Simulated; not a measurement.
Phonons of a relaxed structure of Pd by density-functional perturbation theory (low response-accuracy setting, no LO–TO term) at Γ and zone-boundary points with q components 0 or ½ of the primitive reciprocal vectors. These are PBEsol (plane waves to 420 eV, PAW, scalar-relativistic) values and carry that method's errors. Γ-centred k-mesh 16×16×16, Fermi–Dirac smearing 0.05 eV. The values are rounded to 5 cm⁻¹; in metals they can shift with mesh and smearing, and only this one setting is shown here.

```
CELL_PARAMETERS angstrom
      0.00000     1.93787     1.93787
      1.93787     0.00000     1.93787
      1.93787     1.93787     0.00000
ATOMIC_POSITIONS crystal
  Pd 0.50000 0.50000 0.50000
```

Space group Fm-3m (No. 225), fcc (Cu type).

| q | wavenumbers (cm⁻¹; i marks imaginary) |
|---|---|
| Γ | 0 (×3) |
| L (½, 0, 0) | 110 (×2), 235 |
| X (½, ½, 0) | 160 (×2), 225 |

No instability shows at these points (nothing beyond 15i cm⁻¹, the threshold used here). Other wavevectors were not sampled, so this does not prove stability.

The run was done without spin polarisation, so it does not test whether Pd would take a magnetic moment at this level.
